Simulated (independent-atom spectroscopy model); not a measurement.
Calculated: angle-resolved photoelectron peak ratio of a uniform film on a substrate, with effective attenuation lengths from TPP-2M inelastic mean free paths (nominal band gaps) corrected for elastic scattering by the single-scattering albedo, Dirac-Hartree-Slater cross sections, magic-angle geometry in the dipole approximation. Angles are from the surface normal. Film MgO (3.25 g/cm³) on GaAs (5.32 g/cm³), photon energy 5414.7 eV, peaks Mg 1s (film) and As 2p3/2 (substrate).

Attenuation lengths: 7.45 nm for the film peak in the film, 7.42 nm for the substrate peak in the film and 6.23 nm in the substrate.

Problem. The model is R = R∞·[1 − exp(−d/(L_f cos θ))]/exp(−d/(L_s cos θ)), with L_f and L_s the lengths of the film and substrate peaks in the film, and R∞ = 1.322 the ratio of the two bulk signals. How thick is the film?

```
emission angle (°)  film/substrate ratio
                 0                0.0618
                10                0.0627
                20                0.0658
                30                0.0716
                40                0.0812
                45                0.0882
                50                0.0973
                55                 0.110
```

Solution. d = 0.34 nm. At normal emission 1 − exp(−d/L_f) = 0.0446 and exp(−d/L_s) = 0.955, which gives R ≈ 0.0618.
